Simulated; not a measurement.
Problem. GeRh2 in space group Pnma (No. 62; Ge on 4c, Rh on 4c, Rh on 4c) is relaxed with LDA (plane waves, PAW). What lattice parameters of the conventional cell result?

Solution. a = 5.382 Å, b = 3.972 Å, c = 7.520 Å.

Problem. Give the free coordinates with the occupied sites.

Solution. In one choice of origin and axes:

| atom | site | symmetry | x | y | z |
|---|---|---|---|---|---|
| Ge | 4c | .m. | 0.2101 | 0.2500 | 0.1039 |
| Rh | 4c | .m. | 0.0305 | 0.2500 | 0.7936 |
| Rh | 4c | .m. | 0.1630 | 0.2500 | 0.4305 |

Problem. Is it a metal or does it have a gap at this level?

Solution. No gap at this level.

The workflow started from an entry of the Crystallography Open Database (COD). Whether it is the stable phase at ambient conditions was not checked. Symmetry was held in the LDA relaxation; whether a distortion lowers the energy is not shown. No spin polarisation was allowed. Scalar-relativistic: spin–orbit coupling is off unless named, which matters more the heavier the elements.

Potentials: the later of the program's two PAW sets.
